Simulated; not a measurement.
GaAs (zinc blende, F-43m) under volume change, plane-wave PAW PBEsol, scaled uniformly.

| V (Å³/atom) | E − E(relaxed) (meV/atom) | P (GPa) | gap on the k-mesh (eV) |
|---|---|---|---|
| 20.617 | 47.4 | 8.13 | 1.14 |
| 21.297 | (withheld) | (withheld) | (withheld) |
| 21.977 | 4.7 | 2.27 | 0.65 |
| 22.656 | 0.0 | 0.00 | 0.42 |
| 23.336 | 4.2 | -1.91 | 0.21 |
| 24.016 | (withheld) | (withheld) | (withheld) |
| 24.695 | 33.5 | -4.83 | 0.00 |

Fill in the missing entries.


- 24.016, E − E(relaxed) (meV/atom): 15.8
- 24.016, P (GPa): -3.53
- 24.016, gap on the k-mesh (eV): 0.00
- 21.297, E − E(relaxed) (meV/atom): 19.8
- 21.297, P (GPa): 4.95
- 21.297, gap on the k-mesh (eV): 0.89

What does a third-order Birch–Murnaghan fit give for V₀, B₀ and B′?

V₀ = 22.66 Å³/atom, B₀ = 69.0 GPa, B′ = 4.8.

The PBEsol relaxation kept the symmetry of its start. Spin–orbit coupling is left out wherever it is not named.

Potentials: the earlier of the program's two PAW sets. The files were generated under PBE; for other functionals the program regenerates the frozen cores, and for LDA and PBEsol the local potential too.
